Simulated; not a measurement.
Energy against volume for AlN (rock salt)

AlN (rock salt)

```
CELL_PARAMETERS angstrom
      0.00000     2.02262     2.02262
      2.02262     0.00000     2.02262
      2.02262     2.02262     0.00000
ATOMIC_POSITIONS crystal
  Al 0.50000 0.50000 0.50000
  N  0.00000 0.00000 0.00000
```

E(V) scan at fixed shape, V₀ the volume above. Symmetry pins the atoms to their sites.

Calculation: PBEsol (plane waves to 420 eV, PAW, scalar-relativistic). k mesh 14×14×14 (Γ-centred), Fermi-Dirac smearing 0.05 eV. E stands for the smeared free energy. Compression counts positive. AlN was placed on the given prototype; in this space group it isn't among the measured cells at hand, so whether it has been observed is unchecked; the measured ambient cells at hand have space group No. 186 or 216. AlN was relaxed with its symmetry unable to fall. The relaxation of AlN began in Pnma and ended in this group. The zero of ΔE is the relaxed starting cell.

```tsv
V (Å³/cell)	ΔE (meV/atom)	P (GPa)
13.90	230.9	64.4
14.43	139.2	47.1
14.96	73.8	32.4
15.49	31.0	19.8
16.02	7.3	9.1
16.55	0.0	0.0
17.08	6.6	-7.8
17.61	25.1	-14.4
18.14	53.7	-20.1
18.67	90.9	-24.9
19.20	135.4	-28.9
```

Read from the data:

| Quantity | Result |
|---|---|
| Pressure at the smallest volume | 64.4 GPa |
| Energy cost of the largest compression | 230.9 meV/atom |
| Energy cost of the largest expansion | 135.4 meV/atom |
| Bulk modulus B₀ (third-order Birch-Murnaghan fit) | 262 GPa |
| Pressure derivative B₀′ (fit) | 4.0 |
| Equilibrium volume of the fit | 8.27 Å³/atom |
| Pressure for 5 % compression (fit) | 14.9 GPa |

The 11 points together took about 16 core-seconds (a rough figure).

(Under strain, the slope of the energy per volume gives the stress and its curvature an elastic modulus.)
